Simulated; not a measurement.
Reading a calculation: CsCl-type RaS

Computed with an electronic-structure code (plane waves, PAW, 600 eV cutoff): PBEsol, scalar-relativistic, no spin polarisation, Γ-centred 8×8×8 mesh, 0.05 eV Gaussian smearing. The datasets are the program's generated set soft_2.

This is a trial structure: the heavier alkaline earths' oxides and chalcogenides take the rock-salt structure.

The relaxed structure (symmetry read at 0.01 Å). Symmetry: Pm-3m, No. 221, cubic system. Conventional cell: a = 3.870 Å, b = 3.870 Å, c = 3.870 Å, α = 90.00°, β = 90.00°, γ = 90.00°. Around Ra (site symmetry m-3m) lie 8 S at 3.35 Å. Around S (site symmetry m-3m) lie 8 Ra at 3.35 Å. (Shells end 15 % past the nearest neighbour.)

Results at this level of theory:

| Quantity | Value |
| --- | --- |
| Volume | 28.99 Å³/atom |
| Band gap | 1.68 eV |
| Smallest direct gap | 1.68 eV |
| Formation energy from the elements (0 K, uncorrected) | -1.85 eV/atom |
| Bulk modulus (Birch–Murnaghan) | 48 GPa |
| Pressure derivative B0′ | 4.4 |
| Shear modulus (Hill) | 27 GPa |
| Young's modulus | 67 GPa |
| Poisson's ratio | 0.27 |
| Elastically stable | yes |

Formal charges Ra²⁺, S²⁻ balance and leave closed shells on every ion, so a band insulator is expected, and the gap is 1.68 eV.

Question: What fixes the bond lengths?

Answer: Shannon's ionic radii give a check on the bond lengths: Ra²⁺ with 8 neighbours 1.48 Å + S²⁻ 1.84 Å (six-fold value) = 3.32 Å against a computed mean of 3.35 Å. Sums and bonds agree within 3 %, so ion sizes set the bond lengths.

Question: How stiff is it, in energy terms?

Answer: B0·V0 = 47.9 GPa × 28.99 Å³ = 8.67 eV/atom sets the scale: near the minimum ΔE ≈ ½ B0 V0 x², with x = V/V0 − 1, and a pressure of 0.5 GPa squeezes the volume by about 1 %. At the ends of the curve: x = −4.0 % predicts 7.0 meV/atom and the run gives 7.5; x = +4.0 % predicts 6.9 meV/atom and the run gives 6.4. The curve is steeper than the parabola on the compressed side and flatter on the expanded side: the bulk modulus rises with pressure.

Question: Which Debye temperature follows from the elastic moduli?

Answer: K = 48 GPa and G = 27 GPa (Hill). With a density of 7.391 g/cm³ (mean mass 129.0 u, 28.99 Å³/atom), K = 48.0 and G = 26.66 GPa from the unrounded constants, v_l = √((K + 4G/3)/ρ) = 3360 m/s and v_t = √(G/ρ) = 1900 m/s. The mean [(1/v_l³ + 2/v_t³)/3]^(−1/3) is 2110 m/s, and θ_D = (ħ/k_B)(6π²/V)^(1/3) v_m ≈ 200 K, with V the volume an atom.

Semilocal functionals underestimate band gaps, commonly by a third or more. For elements this heavy, spin–orbit coupling would shift levels and gaps; it isn't included here.

Wall-clock times with 2 atoms in the input, where recorded: PBEsol single point (5 runs), 1.2 to 3.4 s each; PBEsol elastic-constant run, 11 s. They ran on 4 threads (processor not recorded). This isn't a like-for-like benchmark. The program was a development build.
